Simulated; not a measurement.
Each is relaxed and computed with an electronic-structure code at the PBE level (PAW). Which is the only metal?
A) SrZrO3, R3c (Sr on 6a, Zr on 6a, O on 18b)
B) SiO2, R3m (Si on 3a, O on 3a, O on 3a)
C) ZrSi2, MoSi2 or CaC2 type
D) SiSe2, Ibam (Se on 8j, Si on 4a)

C, ZrSi2, MoSi2 or CaC2 type. ZrSi2: metal; SiSe2: gap 2.21 eV (indirect); SiO2: gap 3.19 eV (indirect); SrZrO3: gap 3.73 eV (indirect). Constructed cells (a structure type filled with these elements, in neither database checked): ZrSi2, MoSi2 or CaC2 type; SiO2, R3m (Si on 3a, O on 3a, O on 3a). Typed or built starts, not in the databases checked: SrZrO3, R3c (Sr on 6a, Zr on 6a, O on 18b). Not the usual ambient phase: ZrSi2, MoSi2 or CaC2 type (usually Cmcm); SrZrO3, R3c (usually Pnma); SiO2, R3m (Si on 3a, O on 3a, O on 3a). Relaxed far from the usual cell of the phase: SiSe2, Ibam (Se on 8j, Si on 4a). Weakly bound layers, chains or molecules computed without a dispersion correction, so cells and soft constants are ill determined: SiSe2, Ibam (Se on 8j, Si on 4a); SiO2, R3m (Si on 3a, O on 3a, O on 3a). All cells were relaxed under the symmetry of their starts (and spin orders); stability against distortions was not tested throughout. Rows with no word on spin ran without spin polarisation. Scalar-relativistic: spin–orbit coupling is off unless named, which matters more the heavier the elements.

Potentials: the later of the program's two PAW sets.
